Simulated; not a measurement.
A starting guess for RbBr:

```
CELL_PARAMETERS angstrom
      0.00000     3.43840     3.43840
      3.43840     0.00000     3.43840
      3.43840     3.43840     0.00000
ATOMIC_POSITIONS crystal
  Rb 0.00000 0.00000 0.00000
  Br 0.50000 0.50000 0.50000
```

Task: What pressure does the unnamed program at the PBEsol level (PAW) find here?

Result: -0.2 GPa.

Task: Cell and atoms are relaxed under the start's symmetry. What changes?

Result: The volume shrinks by 1.4 % and the energy changes by 0 meV/atom; space group Fm-3m. Structure at the end of this first relaxation, on a coarse k-mesh:
```
CELL_PARAMETERS angstrom
      0.00000     3.42193     3.42193
      3.42193     0.00000     3.42193
      3.42193     3.42193     0.00000
ATOMIC_POSITIONS crystal
  Rb 0.00000 0.00000 0.00000
  Br 0.50000 0.50000 0.50000
```

The PBEsol relaxation kept the symmetry of its start.

Potentials: the later of the program's two PAW sets.
